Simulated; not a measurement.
Structure relaxation, TiCo

The start is a relaxed TiCo cell displaced along its unstable phonon at q = Γ (188i cm⁻¹), largest move 0.15 Å. The structure is fully relaxed (lattice and positions, P = 0) with PBE (plane waves to 420 eV, PAW, scalar-relativistic). First-step values are on the input's coarse k-mesh.

Input (later rounds restart from its end on a renewed k-mesh):
Input:
```yaml
crystal:
  lattice:
    - [4.0512168144, 0, 0]
    - [-2.0256084072, 3.5084566775, 0]
    - [0, 0, 4.8140933099]
  atoms:
    - { symbol: Ti, position: [0.6666666667, 0.3333333333, 0.2811585153] }
    - { symbol: Ti, position: [0.3333333333, 0.6666666667, 0.7188414847] }
    - { symbol: Co, position: [0.6666666667, 0.3333333333, 0.7783628294] }
    - { symbol: Co, position: [0.3333333333, 0.6666666667, 0.2216371706] }
basis: { ecutwfc: 420, ecutrho_ratio: 4, xc_grid: 2, fft_grid_basis: typed }
kpoints: { mp_grid: { grid: [9, 9, 7] } }
hamiltonian:
  xc: pbe
  dispersion: none
  pseudopotentials: { kind: paw }
scf: { occupations: { method: fermi_dirac, width: 0.05 } }
relax: { f_tol: 0.01, max_steps: 100, cell: { stress_tol: 0.02 } }
output: { forces: true, stress: true }
```

Task: What is the largest force in the starting geometry, and on which atom (counted from 1)?

Result: 0.63 eV/Å, on Co3, Co4 (atoms numbered as listed).

Task: How does the volume per atom move from start to end?

Result: -5.9 %, from 17.11 to 16.09 Å³/atom.

Task: Is the parent structure recovered?

Result: It does not go back: it reaches P-3m1 (No. 164), 0.19 eV/atom below the parent.

Task: How do the shortest distances between atoms change?

Result: The closest pairs of elements (up to four, under 3.6 Å), start → end: Co–Ti 2.36 → 2.33 Å; Co–Co 3.17 → 2.73 Å; Ti–Ti 3.15 → 2.87 Å.

Task: Is the relaxed structure metallic? Give its gap.

Result: Zero (metallic).

Final values are on a 14×14×9 k-mesh of the relaxed cell. No spin polarisation in the result. A magnetic state may lie lower.

The run could not lose the symmetry of its start: the end is stationary, and may be a saddle point rather than a minimum.

The relaxed structure here is a generated cell of TiCo: the first start was made by placing the elements on the sites of a structure type, and the end was not matched to a known phase here, so it may be hypothetical. Known forms of TiCo include space group No. 221.
